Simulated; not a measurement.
According to PBE (plane waves, PAW), NbGa3 in the tetragonal phase (I4/mmm; Nb on 2a, Ga on 2b, Ga on 4d) relaxes to a = 3.825 Å, c = 8.801 Å. Against the elements it lies at -0.30 eV/atom, with no fitted shifts.

Electronic character: metallic (no gap).

The workflow started from a Materials Project entry (that database holds measured and hypothetical structures alike); the Crystallography Open Database files this formula in space group No. 139, but the cells were not matched. Whether it is the stable phase at ambient conditions was not checked. The cell was relaxed with PBE under the symmetry of its start; its stability against distortions is not shown here. No spin polarisation was allowed. Axis ratios of metals converge slowly with the k-mesh, so a and c are less sure than the volume. The references are the lowest solids computed at this level, not always the standard phases. Spin–orbit coupling is left out wherever it is not named.

Potentials: the later of the program's two PAW sets.
